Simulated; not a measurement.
Unnamed-code input:

Unnamed-code input:
```yaml
crystal:
  lattice:
    - [0.0, 2.3542258101, 2.3542258101]
    - [2.3542258101, 0.0, 2.3542258101]
    - [2.3542258101, 2.3542258101, 0.0]
  atoms:
    - { symbol: C, position: [0.0, 0.0, 0.0] }
    - { symbol: Zr, position: [0.5, 0.5, 0.5] }
kpoints:
  mp_grid: { grid: [15, 15, 15] }
  band_path:
    path:
      - [[0.0, 0.0, 0.0], [0.5, 0.0, 0.5], [0.625, 0.25, 0.625]]  # Γ-X-U
      - [[0.375, 0.375, 0.75], [0.0, 0.0, 0.0], [0.5, 0.5, 0.5], [0.5, 0.25, 0.75], [0.5, 0.0, 0.5]]  # K-Γ-L-W-X
    npoints: 18
basis: { xc_grid: 2 }
hamiltonian:
  xc: pbe
  pseudopotentials: { kind: paw }
scf:
  n_extra_bands: 8
  convergence: { dr2_threshold: 0.0000000001 }
  occupations: { method: gaussian, width: 0.05 }
checkpoint: { write: metal.run }
output:
  forces: true
  stress: true
  eigenvalues: true
  cutoff_correction: 700 eV
  dos:
    e_range: [-15.0, 12.0]
    de: 0.05
    nscf_kmesh: { grid: [23, 23, 23] }
    projected: { site_lists: { cell: [C, Zr] } }
```

Output (shortened):

```
Pseudopotentials: kind: paw
Pseudopotential: C, paw, valence charge 4
Pseudopotential: Zr, paw, valence charge 12
Functional definition: PBE
Crystal: 2 atoms, lattice volume = 26.096 Å³
Basis set: ecut = 420 eV, 531 PW (Γ), exchange–correlation on 48×48×48 points (8 copies of the dense FFT grid, shifted against one another)
Bands: 16, of which v1, the nominal top of the filled ones, is band 8 counted from 1 (7 counted from 0)
Symmetry: 48 space group operations
Space group: Fm-3m (ITA 225), of the structure as read, at distance tolerance 3.0e-5 Å
k-points: 120 of 3375
Initial wavefunctions: pseudopotential atomic-orbital guess
Eigensolver: davidson
Functional: x = pbe(κ = 0.804, μ = 0.2195149727645171), c = pbe(β = 0.06672455060314922)
SCF iter   1: F=—  HF=-4436.496167 eV  |F-HF|=—  |Δ(HF+E_count)|=         —  Δρ=1.26e-3  dr2=3.31e-4  ethr=1.77e-3  ⟨swp⟩=5.0  Hψ=8821  notcnv=0  defer=27
all-band conjugate gradients solve this SCF's bands
preconditioner: auto → none
SCF iter   2: F=—  HF=-4436.495794 eV  |F-HF|=—  |Δ(HF+E_count)|=   3.74e-4  Δρ=8.74e-4  dr2=2.27e-4  ethr=2.07e-6  ⟨swp⟩=2.3  Hψ=3656  notcnv=0  defer=218
SCF iter   3: F=—  HF=-4436.495776 eV  |F-HF|=—  |Δ(HF+E_count)|=   1.75e-5  Δρ=2.57e-4  dr2=1.42e-5  ethr=1.42e-6  ⟨swp⟩=2.0  Hψ=1999  notcnv=0  defer=218
SCF iter   4: F=—  HF=-4436.495771 eV  |F-HF|=—  |Δ(HF+E_count)|=   5.64e-6  Δρ=6.95e-5  dr2=9.64e-7  ethr=8.89e-8  ⟨swp⟩=2.1  Hψ=2494  notcnv=0  defer=218
SCF iter   5: F=—  HF=-4436.495772 eV  |F-HF|=—  |Δ(HF+E_count)|=   1.03e-6  Δρ=9.77e-6  dr2=1.51e-8  ethr=6.03e-9  ⟨swp⟩=2.0  Hψ=2528  notcnv=0  defer=218
SCF iter   6: F=—  HF=-4436.495772 eV  |F-HF|=—  |Δ(HF+E_count)|=  1.91e-10  Δρ=2.93e-6  dr2=2.14e-9  ethr=9.44e-11  ⟨swp⟩=2.0  Hψ=2537  notcnv=0  defer=218
SCF iter   7: F=—  HF=-4436.495772 eV  |F-HF|=—  |Δ(HF+E_count)|=  5.00e-10  Δρ=8.18e-7  dr2=1.55e-10  ethr=1.34e-11  ⟨swp⟩=1.7  Hψ=1898  notcnv=0  defer=218
SCF iter   8: F=-4436.495772 eV  HF=-4436.495772 eV  |F-HF|=1.82e-12  |Δ(HF+E_count)|=  3.55e-11  Δρ=8.39e-8  dr2=1.77e-12  ethr=1.00e-12  ⟨swp⟩=7.7  Hψ=6890  notcnv=0
SCF 1 converged in 8 iterations: F = -4436.495772 eV  dr2 = 1.77e-12
NSCF: frozen V_eff on 110 k-points
NSCF: frozen V_eff on 364 k-points
SCF converged after 8 iterations
Free energy (F): -4436.495772 eV
Harris-Foulkes:  -4436.495772 eV  (|F-HF|=1.82e-12)
Internal energy: -4436.495333 eV  (E = F + TS)
E sigma→0 (E₀):  -4436.495552 eV
Entropy (-TS):   -0.000439 eV (-0.219 meV/atom)
Estimated correction to a cutoff of 700 eV: -0.003322 eV
Fermi energy:    14.767314 eV
--- Per-component energies (eV) ---
  E_band       = -50.192433
  E_kinetic    = 422.212969
  E_local      = -597.392971  (includes V_loc(G=0)·N_el)
  E_nonlocal   = 104.388118
  E_hartree    = 179.325101
  E_xc         = -211.337642
  E_vxc        = -252.649189  (∫ρ·V_xc dr)
  E_paw        = -3051.988084  (= ΣΔE_a)
  E_vpaw       = -85.401592  (= ΣTr[D̂ρ^β])
  E_aug_tail   = 0.000034  (compensation charges beyond the density's cutoff)
  E_ewald      = -1281.702859
  E_smearing   = -0.000439  (= −TS)
  E_closure    = 0.000000  (closes the sum)
  Σ components = -4436.495772   (vs F -4436.495772, Δ=0.00e0)
  [band-id]    e_kinetic+e_local+e_nonlocal+2·e_hartree+e_vxc+e_vpaw+e_augmentation_tail = -50.192428   (vs E_band -50.192433, Δ=4.67e-6)
--- Forces (eV/Å), atoms counted from 1 ---
  atom   1  C      0.00000000     0.00000000     0.00000000
  atom   2  Zr     0.00000000     0.00000000     0.00000000
  max |Σ_I F_I| component: 0.0 eV/Å
--- Stress (GPa, compression-positive) ---
       -0.000367       0.000000       0.000000
        0.000000      -0.000367       0.000000
        0.000000       0.000000      -0.000367
  P = ⅓ Tr σ = -0.0004 GPa (-0.004 kbar)
  The stress holds the Pulay correction. Without it, at fixed plane waves, as pw.x and ABINIT print it: P = -0.1986 GPa
  The stress includes an estimate of the error left by incomplete SCF convergence (largest component  0.0000 GPa; it does not cover the PAW one-centre terms).
--- Band table (eV; the first three rows and the last of 120) ---
  k-point 0: bands = ["-33.3383", "-11.0543", "-11.0543", "-11.0543", "3.4882", "15.7114", "15.7114", "15.7114", "15.8723", "15.8723", "15.8723", "17.5768", "17.5768", "22.0259", "25.2174", "37.1001"]
  k-point 1: bands = ["-33.3340", "-11.0934", "-11.0577", "-11.0577", "3.5888", "14.9132", "15.1213", "15.1213", "16.1002", "16.1002", "16.4390", "18.1470", "18.1470", "22.2466", "25.4930", "36.1036"]
  k-point 2: bands = ["-33.3220", "-11.2023", "-11.0673", "-11.0673", "3.8790", "13.8932", "14.2927", "14.2927", "16.4185", "16.4185", "16.8768", "19.2688", "19.2688", "22.8082", "26.2409", "34.4554"]
  k-point 119: bands = ["-33.2068", "-11.5756", "-11.5457", "-11.3411", "5.3516", "11.9981", "12.4425", "12.5491", "17.7481", "18.3310", "20.3998", "21.8134", "21.8920", "27.9265", "28.2479", "28.3429"]
  band table: 16 of 16 bands, residual norms ≤ 1.0e-3 eV
```

Cost: roughly 9 core-seconds on shared cores.

Symmetry was held in the PBE relaxation. The run is not spin-polarised. Scalar-relativistic: spin–orbit coupling is off unless named, which matters more the heavier the elements.

Potentials: the later of the program's two PAW sets.

The unnamed code is a plane-wave DFT program.
